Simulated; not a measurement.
MoPd:
```cif
data_MoPd
_chemical_formula_sum 'Pd1 Mo1'
_space_group_name_H-M_alt 'P 1'
_space_group_IT_number 1
_cell_length_a 3.11978
_cell_length_b 3.11978
_cell_length_c 3.11978
_cell_angle_alpha 90.000
_cell_angle_beta 90.000
_cell_angle_gamma 90.000
loop_
_space_group_symop_operation_xyz
  'x, y, z'
loop_
_atom_site_label
_atom_site_type_symbol
_atom_site_fract_x
_atom_site_fract_y
_atom_site_fract_z
_atom_site_occupancy
Pd1 Pd 0.00000 0.00000 0.00000 1
Mo1 Mo 0.50000 0.50000 0.50000 1
```

This is the PBEsol-relaxed structure.

All from PBEsol (plane waves, PAW), unless another level is named. Give the highest zone-centre frequency.

2.04 THz.

Give the bulk modulus (Birch–Murnaghan fit).

239 GPa.

Give the elastic constants (relaxed ions, GPa).

C11 = 74.8, C12 = 320, C44 = 110.

Space group Pm-3m (CsCl type). The start of the workflow was typed in or built on a structure type; neither database checked (COD, Materials Project) lists it. Its standing as an ambient phase is unchecked. The PBEsol relaxation kept the symmetry of its start. At this level the phase is mechanically unstable. The run is not spin-polarised. Its formation energy is positive at this level, so the cell may be metastable or incomplete. As this level gives no gap, shear constants depend on the k-mesh and smearing (Fermi–Dirac, 0.1 eV here). As this level gives no gap, phonon frequencies hold no LO–TO term and depend on the k-mesh and smearing (Fermi–Dirac, 0.1 eV here).

Potentials: the earlier of the program's two PAW sets. The files were generated under PBE; for other functionals the program regenerates the frozen cores, and for LDA and PBEsol the local potential too.
